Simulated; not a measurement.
PbI2 (CdI2 type)

```xyz
3
Lattice="4.5599 0.0000 0.0000 -2.2800 3.9490 0.0000 0.0000 0.0000 7.0539" Properties=species:S:1:pos:R:3 pbc="T T T"
Pb     0.0000     0.0000     0.0000
I      0.0000     2.6327     1.8814
I      2.2800     1.3163     5.1725
```

The slice is a (0001) plane (indices of the conventional cell) through the point (0.000, 0.000, 0.000) (fractional), spanned by u = [110] and v = [1 -1 0] in vectors of this cell: u (4.56 Å) and v (7.90 Å, at 90° to u). It covers one period; positions are fractions (u, v).

Calculation: r2SCAN+rVV10 (plane waves to 500 eV, PAW, scalar-relativistic). k mesh 8×8×5. These are valence fields of a PAW run, semicore shells included where kept as valence: close to a nucleus they are smooth pseudo fields. PbI2 was relaxed with its symmetry unable to fall. Spin-orbit coupling is left out, though I and Pb are heavy.

**Question.** Sketch the density of the highest valence band (whole band, smooth part) on this plane as a map.

**Answer.** 
| v \ u | 0.00 | 0.17 | 0.33 | 0.50 | 0.67 | 0.83 |
|---|---|---|---|---|---|---|
| 0.90 | 0.055 | 0.024 | 0.003 | 0.007 | 0.003 | 0.024 |
| 0.80 | 0.003 | 0.002 | 0.005 | 0.008 | 0.005 | 0.002 |
| 0.70 | 0.008 | 0.005 | 0.002 | 0.003 | 0.002 | 0.005 |
| 0.60 | 0.007 | 0.003 | 0.024 | 0.055 | 0.024 | 0.003 |
| 0.50 | 0.004 | 0.004 | 0.058 | 0.026 | 0.058 | 0.004 |
| 0.40 | 0.007 | 0.003 | 0.024 | 0.055 | 0.024 | 0.003 |
| 0.30 | 0.008 | 0.005 | 0.002 | 0.003 | 0.002 | 0.005 |
| 0.20 | 0.003 | 0.002 | 0.005 | 0.008 | 0.005 | 0.002 |
| 0.10 | 0.055 | 0.024 | 0.003 | 0.007 | 0.003 | 0.024 |
| 0.00 | 0.026 | 0.058 | 0.004 | 0.004 | 0.004 | 0.058 |

Values: density of the highest valence band (whole band, smooth part) in e/Å³.
